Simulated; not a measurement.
ZrGe2:
```xyz
6
Lattice="1.9232 -7.5657 0.0000 1.9232 7.5657 0.0000 0.0000 0.0000 3.8092" Properties=species:S:1:pos:R:3 pbc="T T T"
Ge     1.9232     3.7790     2.8569
Ge     1.9232    -3.7790     0.9523
Zr     1.9232    -5.9815     2.8569
Zr     1.9232     5.9815     0.9523
Ge     1.9232    -0.9006     2.8569
Ge     1.9232     0.9006     0.9523
```

Relaxed with PBE.

Q: Which orbitals make up the states near the Fermi level at the PBE level (PAW)?

A: Within 0.5 eV of the Fermi level: Zr 4d 52 %, Ge 4p 36 %, Ge 4s 8 %. Projections are on Löwdin-orthogonalised atomic valence shells; empty p or d shells of many metals are not among them.

Q: Tabulate the density of states.

A: States/eV per cell of 6 atoms, in 0.25 eV bins, energy from the Fermi level.

```
E (eV)  total  Zr 4d  Ge 4p  Ge 4s
------  -----  -----  -----  -----
-7.85    2.05   0.31   0.40   1.24
-7.60    1.76   0.29   0.32   1.07
-7.35    1.31   0.22   0.22   0.82
-7.10    1.05   0.15   0.21   0.64
-6.85    0.94   0.12   0.21   0.58
-6.60    0.78   0.08   0.19   0.47
-6.35    0.42   0.05   0.11   0.25
-6.10    0.27   0.04   0.07   0.15
-5.85    0.23   0.04   0.06   0.13
-5.60    0.31   0.05   0.13   0.11
-5.35    1.16   0.17   0.74   0.13
-5.10    1.76   0.27   1.14   0.17
-4.85    2.33   0.39   1.53   0.19
-4.60    2.27   0.40   1.46   0.21
-4.35    2.31   0.40   1.52   0.19
-4.10    1.79   0.36   1.15   0.15
-3.85    2.55   0.55   1.64   0.17
-3.60    2.94   0.64   1.91   0.18
-3.35    3.06   0.68   2.02   0.19
-3.10    3.88   1.03   2.49   0.20
-2.85    4.98   1.45   3.15   0.20
-2.60    5.30   1.79   3.18   0.17
-2.35    4.99   2.06   2.67   0.13
-2.10    5.12   2.21   2.67   0.11
-1.85    4.78   2.26   2.28   0.14
-1.60    3.98   1.99   1.76   0.14
-1.35    2.81   1.46   1.19   0.10
-1.10    2.34   1.27   0.92   0.09
-0.85    2.06   1.17   0.75   0.08
-0.60    1.50   0.86   0.55   0.07
-0.35    1.50   0.84   0.54   0.08
-0.10    1.10   0.55   0.36   0.15
0.15     2.00   1.04   0.71   0.17
0.40     2.86   1.45   1.08   0.22
0.65     2.64   1.49   0.82   0.20
0.90     3.42   2.11   0.88   0.27
1.15     3.40   2.03   0.88   0.31
1.40     3.92   2.40   0.87   0.43
1.65     4.63   2.68   1.02   0.60
1.90     4.81   2.81   1.08   0.55
2.15     5.91   3.71   1.23   0.58
2.40     6.03   3.98   1.19   0.48
2.65     6.39   4.25   1.21   0.52
2.90     5.57   3.18   1.32   0.59
3.15     4.63   2.50   1.22   0.50
3.40     4.48   2.19   1.38   0.46
3.65     3.73   1.69   1.28   0.31
3.90     3.55   1.40   1.39   0.22
4.15     4.29   1.48   1.56   0.26
```

Space group Cmcm. The workflow started from an entry of the Crystallography Open Database (COD). Its standing as an ambient phase is unchecked. The cell was relaxed with PBE under the symmetry of its start; its stability against distortions is not shown here. The run is not spin-polarised. Spin–orbit coupling is left out wherever it is not named.

Potentials: the later of the program's two PAW sets.
